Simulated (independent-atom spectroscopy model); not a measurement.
## Electron backscattering and penetration of ErPb₃

Material: ErPb₃, density 11.868 g/cm³ (from a cell in the Crystallography Open Database). Monte Carlo simulation with 6000 electron tracks, free-atom Dirac elastic cross sections and the Joy-Luo stopping power; no straggling, secondaries or channelling.

Input settings:

```yaml
task: "sem"
elements: ["Er", "Pb"]
counts: [1, 3]
density: 11.868   # g/cm^3
beam_energy: [2, 5, 25]   # keV
tilt: 45   # deg
```

Beam tilt 45° from the normal.

| beam (keV) | backscatter coefficient | mean exit energy / beam energy | depth holding 99 % of tracks (nm) | median deposition depth (nm) | radius holding 90 % of exits (nm) |
| --- | --- | --- | --- | --- | --- |
| 2 | 0.52 | 0.74 | 34 | 7.8 | 16 |
| 5 | 0.54 | 0.77 | 110 | 27 | 57 |
| 25 | 0.56 | 0.81 | 1200 | 320 | 610 |

Run: 0.89 s of CPU time on 1 thread of Intel(R) Xeon(R) Processor @ 2.60GHz (shared host), peak memory 0.87 GiB.
